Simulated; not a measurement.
Consider the following.

BeS:
```cif
data_BeS
_chemical_formula_sum 'Be1 S1'
_space_group_name_H-M_alt 'P 1'
_space_group_IT_number 1
_cell_length_a 3.44791
_cell_length_b 3.44791
_cell_length_c 3.44791
_cell_angle_alpha 60.000
_cell_angle_beta 60.000
_cell_angle_gamma 60.000
loop_
_space_group_symop_operation_xyz
  'x, y, z'
loop_
_atom_site_label
_atom_site_type_symbol
_atom_site_fract_x
_atom_site_fract_y
_atom_site_fract_z
_atom_site_occupancy
Be1 Be 0.50000 0.50000 0.50000 1
S1 S 0.25000 0.25000 0.25000 1
```

This is the PBE-relaxed structure.

Task: All from PBE (plane waves, PAW), unless another level is named. Estimate the electronic dielectric constant ε∞ (DFPT).

Result: 5.24.

Task: Give the Bader charges.

Result: Be +1.62, S -1.62 e.

Task: And the static dielectric constant ε0 (ions relaxed, cell fixed)?

Result: 7.28.

Task: Next, the largest static χ(2) component?

Result: 5.3 pm/V.

Space group F-43m (zinc blende). The cell was relaxed with PBE under the symmetry of its start; phonons on a q-mesh show no instability. The volume moved by 29 % from the start of the relaxation.

Potentials: the later of the program's two PAW sets.
